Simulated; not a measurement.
A: hypothetical ZrS₂ (fluorite), a = b = c = 6.2563 Å, α = β = γ = 90.00°
B: LaAlO3 (cubic perovskite), a = 3.7869 Å, b = 3.7869 Å, c = 3.7869 Å, α = 90.00°, β = 90.00°, γ = 90.00°
C: MgSe (rock salt), a = b = c = 5.472 Å, α = β = γ = 90.00°
D: ZnS (zinc blende), a = 5.389 Å, b = 5.389 Å, c = 5.389 Å, α = 90.00°, β = 90.00°, γ = 90.00°
E: CdSe (zinc blende), a = b = c = 6.134 Å, α = β = γ = 90.00°

Scan: energy against volume (even scaling of the relaxed cell, symmetry kept). One method and one kind of scan serve all of them; meshes and ranges differ. All were relaxed with their symmetry unable to fall. LaAlO3 is run without spin polarisation. This is a high-temperature form of LaAlO3. ZrS2 is run without spin polarisation. ZrS2 was placed on the fluorite prototype; in this space group it isn't among the measured cells at hand, so it is a hypothetical phase, unless it forms under other conditions; the measured ambient cells at hand have space group No. 164.

Problem. Put the candidates in order of bulk modulus (fitted), lowest first, for r2SCAN (plane waves to 500 eV, PAW, scalar-relativistic).

Solution. E (51.5 GPa), C (66.2 GPa), D (78.6 GPa), A (111 GPa), B (212 GPa)

(Under strain, the slope of the energy per volume gives the stress and its curvature an elastic modulus.)
